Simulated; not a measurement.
The calculation used DFT PBE, scalar-relativistic, plane waves, PAW. Settings of the last relaxation (9-atom cell): 420 eV, 6×6×4 k points, Gaussian smearing of 0.02 eV, no spin polarisation.

Formation energies are uncorrected and count from the elements' standard states at the same level.

Task: Find a candidate monoclinic semiconductor that holds W and 2 more elements, with a gap near 1.5 eV, a formation energy near −0.85 eV/atom and a density near 5.5 g/cm³, in a cell of 9 atoms. Its symmetry should be Cm (No. 8).

Result: MoW2S6, space group Cm (No. 8). Mo has 6 S at 2.42 Å and 6 W at 3.19 Å; around W lie 6 S at 2.42 Å, 3 Mo at 3.19 Å and 3 W at 3.19 Å; around S on a site of symmetry 1 lie 2 W at 2.42 Å and 1 Mo at 2.42 Å; S on a site of symmetry m is surrounded by 2 W at 2.42 Å and 1 Mo at 2.42 Å; 2 more sites not described.

```cif
data_structure
_symmetry_space_group_name_H-M 'Cm'
_symmetry_Int_Tables_number 8
_cell_length_a 5.5219
_cell_length_b 9.5642
_cell_length_c 7.6605
_cell_angle_alpha 90.000
_cell_angle_beta 103.904
_cell_angle_gamma 90.000
_cell_volume 392.72
loop_
_atom_site_label
_atom_site_type_symbol
_atom_site_symmetry_multiplicity
_atom_site_Wyckoff_symbol
_atom_site_fract_x
_atom_site_fract_y
_atom_site_fract_z
_atom_site_occupancy
Mo1 Mo 2 a 0.66645 0.00000 0.99933 1
W1 W 4 b 0.16644 0.16667 0.99933 1
S1 S 4 b 0.56978 0.16693 0.21009 1
S2 S 2 a 0.07055 0.00000 0.21009 1
S3 S 4 b 0.42926 0.16693 0.78858 1
S4 S 2 a 0.93004 0.00000 0.78858 1
```

- Volume per atom: 21.8 Å³
- Density: 5.5 g/cm³
- Energy over the elements: −0.855 eV/atom
- Gap on the 6×6×4 mesh of the 9-atom cell: 1.48 eV

It was reached by relaxing an invented guess, and it needn't be the stable form of this composition. The answer needn't be unique; the calculation gave this one.

No dispersion correction is applied, so the spacing and binding between layers, chains or molecules are poorly described. These runs have no spin–orbit coupling, which can matter for W. Kohn–Sham gaps at this level usually fall short of measured ones. The reference form of S is held partly by dispersion forces, which this level lacks. A later test with randomly moved atoms came back to the same energy, though modes that don't fit the test's cell weren't probed.

Wall-clock times with 9 atoms in the input, where recorded: PBE single point, 20 s; PBE cell relaxation (2 runs), 69 s to 1.7 min each. They ran on 4 threads of Intel Xeon Platinum 8259CL (Skylake/Cascade Lake). Launch command: `dft run input.yaml --threads 4 --pin off --max-ram 8192MiB --backend cpu --events-out ev --progress --plain --runs-dir out`. This isn't a like-for-like benchmark. The hosts were shared with other jobs. The program was a development build.
